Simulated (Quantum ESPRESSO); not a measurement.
BaLiClF₂, space group P4/mmm (No. 123):

```yaml
crystal:
  lattice:
    - [4.50343, 0.00000, 0.00000]
    - [0.00000, 4.36190, 0.00000]
    - [0.00000, 0.00000, 4.36190]
  atoms:
    - { symbol: Ba, position: [0.00000, 0.00000, 0.00000] }
    - { symbol: Li, position: [0.50000, 0.50000, 0.50000] }
    - { symbol: Cl, position: [0.00000, 0.50000, 0.50000] }
    - { symbol: F, position: [0.50000, 0.00000, 0.50000] }
    - { symbol: F, position: [0.50000, 0.50000, 0.00000] }
```
The cell was made here from a computed Materials Project entry: one of 3 F replaced by Cl, cell and atoms relaxed (PBE without dispersion, pw.x of a modified build of Quantum ESPRESSO, symmetry kept). The parent is BaLiF3 in Pm-3m; whether this form has been observed was not checked. The swapped cell is a model, not a known phase. Stability against distortions was not tested.

```csv
site,Wyckoff letter,site symmetry
Ba,a,4/mmm
Li,d,4/mmm
Cl,c,4/mmm
F,e,mmm
```

Cores are frozen. Against all-electron runs on small test molecules, this scheme's |Vzz| missed by −3 to −9 % on Cl, −6 to +4 % (−29 % in KF) on F. Ba had no test against all-electron runs. Spin–orbit coupling is left out, a limit on Ba.

Q: Where does symmetry force the field gradient to vanish or to be axial, and what does a PBE PAW density (pw.x of Quantum ESPRESSO, JTH datasets) with the all-electron reconstruction of Petrilli and co-workers give?

A: 
```
site                                by symmetry  Vzz (a.u.)   η_Q
----  -----------------------------------------  ----------  ----
Ba    axial, η = 0 (an axis of order 3 or more)       0.433  0.00
Li    axial, η = 0 (an axis of order 3 or more)  under 0.02     –
Cl    axial, η = 0 (an axis of order 3 or more)      -0.266  0.00
F                                     η is free      -0.064  0.02
```
